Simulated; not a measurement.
Task: Free-standing sheets of BrGe, capped honeycomb (chair)-type layer and MoGe2N4, MA2Z4 (prismatic core, outer Z over the empty site)-type layer are relaxed with DFT-r²SCAN+D4 with PAW potentials, and their levels computed with HSE06. Aligned at the vacuum level, what band offsets and what type of junction result?

Result: BrGe: VBM -6.16, CBM -5.29 eV; MoGe2N4: VBM -5.90, CBM -4.45 eV. Valence offset 0.26 eV (MoGe2N4 higher), conduction offset 0.84 eV (BrGe lower): type II (staggered).

Mismatch of the primitive lattice constants: 4.110 against 2.993 Å, 37.3 %.

Natural alignment of Kohn–Sham levels: no interface dipole, strain or quasiparticle shift.

All cells were relaxed under the symmetry of their starts (and spin orders); stability against distortions was not tested throughout. Rows with no word on spin ran without spin polarisation. Spin–orbit coupling is left out wherever it is not named. Constructed layers (a layer type filled with these elements): BrGe, capped honeycomb (chair)-type layer; MoGe2N4, MA2Z4 (prismatic core, outer Z over the empty site)-type layer.

Potentials: the later of the program's two PAW sets.

Edges and masses are those of Kohn–Sham bands, whose gap is no quasiparticle gap.
